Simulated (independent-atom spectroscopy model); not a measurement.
## MoWO₆: ion backscattering

Material: MoWO₆, density 5.535 g/cm³ (from a DFT-relaxed cell). Calculated for a thin film: kinematic factor at the mean atomic weight, Rutherford cross section in the laboratory frame with L'Ecuyer screening, area = atoms × cross section. Energy loss, isotope splitting and nuclear resonances are left out, resolution is ideal, and atoms about as light as the ion give no peak.

Conditions: 3 MeV ⁷Li ions, scattering angle 165°.

```csv
energy (keV),assignment,relative intensity,kinematic factor,cross section (b/sr)
471,O,4.7,0.1570,0.0567
2249,Mo,32.2,0.7497,2.32
2582,W,100.0,0.8606,7.21
```

Question: How do the shares of the listed intensity compare with the atomic fractions?

Answer: W: 73.0 % of the intensity, 12.5 % of the atoms; Mo: 23.5 % of the intensity, 12.5 % of the atoms; O: 3.4 % of the intensity, 75.0 % of the atoms. The Rutherford cross section grows roughly as Z².
